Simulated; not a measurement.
BN in space group R3m (No. 160; B on 3a, N on 3a), PBE in a plane-wave PAW code. The conduction-band minimum lies at Γ, with 1 equivalent valley. Second derivatives d²E/dk² of the lowest band at one valley (eV·Å²), along Cartesian directions:

| direction | d²E/dk² |
|---|---|
| [100] | 8.519 |
| [010] | 8.519 |
| [001] | 19.80 |
| [110] | 8.519 |
| [101] | 14.16 |
| [011] | 14.16 |

### Question
Find the principal effective masses, the density-of-states mass and the conductivity mass.

### Answer
Off-diagonal terms follow from H_xy = H[110] − (H_xx + H_yy)/2, and m*/mₑ = 7.620 eV·Å² over each eigenvalue: 0.38, 0.89, 0.89. One valley's DOS mass (m₁m₂m₃)^(1/3) = 0.68, conductivity mass 3/(Σ 1/mᵢ) = 0.62 mₑ.

### Question
What effective density of states Nc follows at 300 K for parabolic valleys?

### Answer
Nc = 2.509e19 × 1 × (0.68)^(3/2) ≈ 1.4e19 cm⁻³.

The first step of the workflow began from a Materials Project structure, measured or hypothetical; the Crystallography Open Database copy checked does not list it. It is not the phase usual at ambient conditions (space group No. 186, 194, 216). The cell was relaxed with PBE under the symmetry of its start; whether a distortion lowers the energy is not shown. A crystal of weakly bound layers computed without a dispersion correction: the cell and the soft elastic constants depend strongly on that.

Potentials: the later of the program's two PAW sets.

Edges and masses are those of Kohn–Sham bands, whose gap is no quasiparticle gap.
